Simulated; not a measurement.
NbC:
Space group Fm-3m (No. 225); a = b = c = 4.482 Å, α = β = γ = 90.00°

```
atom  site  symmetry       x       y       z
----  ----  --------  ------  ------  ------
Nb      4a      m-3m  0.0000  0.0000  0.0000
C       4b      m-3m  0.5000  0.5000  0.5000
```
(The calculation used a cell of 2 atoms; values per cell refer to that cell.)

Relaxed with r²SCAN.

Problem. Tabulate the valence density and the electron localisation function along the shortest Nb–C contact (2.24 Å), the unnamed program at the r²SCAN level (PAW).

Solution. 

```csv
distance from Nb (Å),density (e/Å³),ELF
0.22,4.89,0.32
0.34,5.17,0.58
0.45,4.81,0.73
0.56,3.87,0.78
0.67,2.72,0.74
0.78,1.71,0.60
0.90,1.04,0.39
1.01,0.69,0.24
1.12,0.56,0.23
1.23,0.56,0.38
1.34,0.64,0.60
1.46,0.80,0.74
1.57,1.02,0.77
1.68,1.28,0.73
1.79,1.52,0.61
1.90,1.67,0.38
2.02,1.70,0.15
```

The density is the valence pseudo-density with augmentation charge, so density and ELF within about 1 Å of a nucleus are not all-electron values.

The r²SCAN relaxation kept the symmetry of its start; of distortions, only those at the zone centre were tested. No spin polarisation was allowed.

Potentials: the later of the program's two PAW sets.
